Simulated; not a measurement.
TiSe2:
```
CELL_PARAMETERS angstrom
      3.54666     0.00000     0.00000
     -1.77333     3.07150     0.00000
      0.00000     0.00000     6.14977
ATOMIC_POSITIONS crystal
  Ti 0.00000 0.00000 0.00000
  Se 0.33333 0.66667 0.24708
  Se 0.66667 0.33333 0.75292
```

Relaxed with r²SCAN+D4.

Map the electron localisation function on the plane through (0.000, 0.000, 0.000) spanned by u = [0, 0, 1] and v = [1, -1, 0] in lattice vectors, from r²SCAN+D4 (plane waves, PAW).

x is the fraction of u, y of v (the angle between them is 90°; rows are the nearest grid lines); atoms in the plane: Ti at (0.00, 0.00), Se at (0.25, 0.33), Se at (0.75, 0.67).
```
|  +*-                      -*+  |
| :**-                 ..   -#*: |
|#**-. ....        .:-=+*+=::=###|
|=-:.  ....       .-+*#%%%#+-:-==|
|.    .....       -*#%%@@@@%*-:..|
|:    ...        -#@@@@@%%%@%%#=:|
|-.             .+%@@@@#**#%%%#*-|
|=:.            :*@@@@#=::=#%%#*=|
|=:.            :#@@@@#-..-*%%#*=|
|=:. ....       .*@@@@%+--+#%%#*=|
|-:..:----::.    =%@@@@%#*#%%%#*-|
|::=*##%%%%##*-   :*%%%%%%%%%#+-:|
|:-+#%%%%%%%%%*:   -*##%%%%##*=::|
|-*#%%%#*#%@@@@%=    .::----:..:-|
|=*#%%#+--+%@@@@*.       .... .:=|
|=*#%%*-..-#@@@@#:            .:=|
|=*#%%#=::=#@@@@*:            .:=|
|-*#%%%#**#@@@@%+.             .-|
|:=#%%@%%%@@@@@#-        ...    :|
|..:-*%@@@@%%#*-       .....    .|
|==-:-+#%%%#*+-.       ....  .:-=|
|###=::=+*+=-:.        .... .-**#|
| :*#-   ..                 -**: |
|  +*-                      -*+  |
```
Scale: ten equal steps from 0.006 (start of ' ') to 0.866 (end of '@'), in the order ' .:-=+*#%@'; x runs from 0.000 to 1.00, y from 0.000 (bottom) to 1.00 (top).

The density is the valence pseudo-density with augmentation charge, so density and ELF within about 1 Å of a nucleus are not all-electron values.

Space group P-3m1 (CdI2 type). The cell was relaxed with r²SCAN+D4 under the symmetry of its start; of distortions, only those at the zone centre were tested. The run is not spin-polarised.

Potentials: the later of the program's two PAW sets.
